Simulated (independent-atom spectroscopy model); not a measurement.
# Data sheet for LuNi₄B from an independent-atom model

Density 9.557 g/cm³ (from a DFT-relaxed cell); formula mass 421 g/mol; mass fractions Lu 41.6 %, Ni 55.8 %, B 2.6 %.

**X-ray fluorescence.** Calculated with the Sherman equation for a thick sample under monochromatic light: primary fluorescence only, ideal detector. Only a fixed set of main lines is modelled (Kα, Kβ; from Sc Lℓ, Lη, Lα, Lβ1-4,6,15, Lγ1-3; from Gd Mα and Mβ, which are rough), and Siegbahn partners within 80 eV are merged at their weighted mean. Lines under 1 keV or 0.3 % are left out.

Conditions: 8.048 keV photons, incidence 45°, take-off 45° from the surface.

```
energy (keV)  assignment  relative intensity  depth (μm)
       1.582    Lu Mα1,2               100.0        0.27
       1.633       Lu Mβ                24.4        0.22
```

The depth is the 1/e sampling depth of each line in this geometry.

**Photoelectron survey.** Simulated survey. Each area is atoms × Dirac-Hartree-Slater cross section × dipole angular factor (unpolarised light) × TPP-2M mean free path, with flat transmission and tabulated elemental binding energies, so there are no chemical shifts. The TPP-2M gap parameter is set to 0, which shortens the paths if the solid is an insulator. Listed are full shells bound by more than 14 eV, with kinetic energy above 150 eV and area above 1 % of the strongest (a doublet is listed only if both partners pass the cuts on binding and kinetic energy, and then whole if its stronger partner passes 1 %); Auger lines and the 2s levels of N, O and F are left out, and shallow levels are bands in real solids.

Conditions: photon energy 1253.6 eV, 45° between source and analyser.

```
binding energy (eV)  assignment  relative intensity
               26.7    Lu 5p3/2                 2.0
               33.6    Lu 5p1/2                0.92
               66.2    Ni 3p3/2                20.9
               68.0    Ni 3p1/2                10.8
              110.8       Ni 3s                10.6
              188.0        B 1s                 1.6
              196.3    Lu 4d5/2                26.6
              206.1    Lu 4d3/2                18.3
              359.2    Lu 4p3/2                12.0
              412.4    Lu 4p1/2                 4.7
              506.8       Lu 4s                 3.6
              852.7    Ni 2p3/2               100.0
              870.0    Ni 2p1/2                50.2
             1008.6       Ni 2s                21.1
```

**Photon attenuation.** Mixture-rule values, computed from tabulated elemental coefficients (Elam et al. 2002): photoabsorption, coherent and incoherent scattering.

```tsv
hν (keV)	μ/ρ (cm²/g)	half-value layer (mm)	photo (%)	coherent (%)	incoherent (%)
1.94	2703	0.000268	99.8	0.2	0.0
10	208.7	0.00348	98.7	1.2	0.0
15	91.41	0.00793	98.1	1.8	0.1
17.48	60.81	0.0119	97.6	2.2	0.2
37.7	7.640	0.0949	92.3	6.1	1.6
59.54	2.264	0.320	84.5	10.0	5.5
60.4	2.181	0.332	84.2	10.2	5.7
150	0.7229	1.00	78.0	6.4	15.6
200	0.3880	1.87	65.9	7.1	27.1
661.7	0.08323	8.71	14.3	3.4	82.3
```

**Electron mean free paths.** Computed with TPP-2M (inelastic) and free-atom Dirac partial waves (elastic, transport); the effective attenuation length for overlayers is L = λ(1 − 0.738 ω) with albedo ω = λ/(λ + λ_tr). The TPP-2M gap parameter is set to 0, which shortens the paths if the solid is an insulator. Both formulas are extrapolated above 2 keV.

TPP-2M valence count per formula unit: 52; free-electron plasmon energy 31.3 eV.

```
energy (eV)  inelastic λ (nm)  elastic (nm)  transport (nm)  albedo  attenuation length (nm)
        200             0.536         0.318           0.927   0.366                    0.391
        563             0.999         0.545            2.02   0.331                    0.755
        700              1.16         0.613            2.50   0.317                    0.891
       1000              1.51         0.745            3.71   0.289                     1.19
       1200              1.73         0.825            4.63   0.272                     1.38
       1560              2.11         0.956            6.39   0.248                     1.72
       3000              3.54          1.40            15.3   0.188                     3.05
       5000              5.36          1.93            31.9   0.144                     4.79
```
